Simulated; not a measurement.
B:
```
CELL_PARAMETERS angstrom
      2.44918     1.41404     4.18191
     -2.44918     1.41404     4.18191
      0.00000    -2.82807     4.18191
ATOMIC_POSITIONS crystal
  B  0.01028 0.65407 0.01028
  B  0.98972 0.34593 0.98972
  B  0.01028 0.01028 0.65407
  B  0.98972 0.98972 0.34593
  B  0.65407 0.01028 0.01028
  B  0.34593 0.98972 0.98972
  B  0.22103 0.63062 0.22103
  B  0.77897 0.36938 0.77897
  B  0.22103 0.22103 0.63062
  B  0.77897 0.77897 0.36938
  B  0.63062 0.22103 0.22103
  B  0.36938 0.77897 0.77897
```

Relaxed with PBE. Special points in fractions of this cell's reciprocal vectors: Γ (0.000, 0.000, 0.000); T (0.500, 0.500, 0.500); H2 (0.757, 0.243, 0.500); H0 (0.500, -0.243, 0.243); L (0.500, 0.000, 0.000); S0 (0.371, -0.371, 0.000); S2 (0.629, 0.000, 0.371); F (0.500, 0.000, 0.500).

Question: List the band energies nearest the valence-band maximum at these points for plane-wave PAW PBE.

Answer: In eV from the valence-band maximum; about four levels below and three above (degenerate sets whole), none deeper than 8.9 eV; points with the same levels are listed once.

| k | below | above |
|---|---|---|
| Γ | -1.37 -0.84 -0.84 -0.35 | 1.51 4.54 4.54 |
| T | -2.99 -1.87 -1.87 0.00 | 2.63 2.79 2.79 |
| H2 | -2.45 -2.27 -1.91 -1.76 | 1.72 2.66 3.09 |
| L | -2.68 -1.93 -1.70 -0.59 | 1.95 3.21 3.65 |
| S0 | -2.73 -2.37 -2.00 -1.70 | 1.86 2.20 3.15 |
| F | -2.94 -2.58 -2.10 -1.92 | 1.47 2.68 2.83 |

Space group R-3m (α-B12). Symmetry was held in the PBE relaxation.

Potentials: the earlier of the program's two PAW sets.
